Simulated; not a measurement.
Data:

Relaxed GeTe (alpha-GeTe type, space group R3m):

```xyz
2
Lattice="2.1133 1.2201 3.6399 -2.1133 1.2201 3.6399 0.0000 -2.4402 3.6399" Properties=species:S:1:pos:R:3 pbc="T T T"
Ge     0.0000     0.0000     2.5578
Te     0.0000     0.0000     8.3620
```

In each cell atom 1 (Ge, nearest neighbour Te at 2.852 Å; its periodic images, 4.2 Å or more away, move with it) moves by s·(0.707, 0.707, 0.000) (along Cartesian [110]), the rest being held.

The numbers are results of PBE (plane waves to 420 eV, PAW, scalar-relativistic), not measurements. k mesh 8×8×8 (Γ-centred), Fermi-Dirac smearing 0.05 eV. The energy includes the smearing's −TS. GeTe was relaxed with its symmetry unable to fall. Spin-orbit coupling is left out, though Te is heavy. The zero of ΔE is the undisplaced structure.

The scan covers s from -0.290 to 0.290 Å in 11 points.

Q: Is the energy the same for displacements of ±0.290 Å, and if not, which side lies higher?

A: Not even: the positive side lies higher at ±0.290 Å. With its periodic images moving along, the atom's site symmetry in this cell is 3m.

Q: What force acts on the atom along the line at s = -0.290 Å?

A: 0.485 eV/Å.

Q: What is the energy change at s = 0.290 Å?

A: 83.4 meV/cell.

Q: What is the force constant k = d²E/ds² of this move at s = 0?

A: 1.37 eV/Å².

(For displaced atoms, the force is minus the slope of the energy, and its curvature is a force constant, which sets phonon frequencies.)
